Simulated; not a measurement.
**How far is this Al6NiPt5 from the hull?**

All numbers below come from an electronic-structure code, DFT PBE, scalar-relativistic, plane waves, PAW. Settings: cutoff 420 eV, Γ-centred meshes spaced at most about 0.3 Å⁻¹, and about 0.25 Å⁻¹ or finer for metals (2π included), Gaussian smearing. No spin polarisation.

Energies over the elements count from the elements' standard structures at the same level, with no fitted energy shifts.

All energies are static (0 K, no zero-point motion). These runs have no spin–orbit coupling, which can matter for Pt.

The competitors are the elements and 21 reference phases of this chemical system (from databases or known types, among them Al21Pt8, Al2Ni3, Al2NiPt, Al2Pt, Al3Ni, Al3Ni2, Al3Ni2Pt, Al3Ni5), relaxed at the same level; other known phases may be missing.

The candidate was reached from: Ni/Pt ordered on a cell of AlNi.

```
CELL_PARAMETERS angstrom
3.06300 0.00000 0.00000
0.00000 3.06300 0.00000
0.00000 0.00000 18.33329
ATOMIC_POSITIONS crystal
Al 0.50000 0.50000 0.75633
Al 0.50000 0.50000 0.92600
Al 0.50000 0.50000 0.07400
Al 0.50000 0.50000 0.24367
Al 0.50000 0.50000 0.41442
Al 0.50000 0.50000 0.58558
Ni 0.00000 0.00000 0.00000
Pt 0.00000 0.00000 0.67191
Pt 0.00000 0.00000 0.84165
Pt 0.00000 0.00000 0.15835
Pt 0.00000 0.00000 0.32809
Pt 0.00000 0.00000 0.50000
```

Problem. Where does it stand against these competitors?

Solution. Not stable. Its formation energy is -0.872 eV/atom. The lowest competing mixture at this composition is this:

```csv
phase,space group,source,share of atoms,ΔE_f (eV/atom)
AlNi,P4/mmm (No. 123),Materials Project,0.1667,-0.653
AlPt,P2_13 (No. 198),Materials Project,0.8333,-1.033
```

The mixture lies at -0.970 eV/atom, and the candidate lies 98 meV/atom above it (97 meV/atom from unrounded values). The candidate matches no cell in the subsets of the Crystallography Open Database and the Materials Project at hand. It is metastable at best. Whether it is a true minimum wasn't tested by phonons.
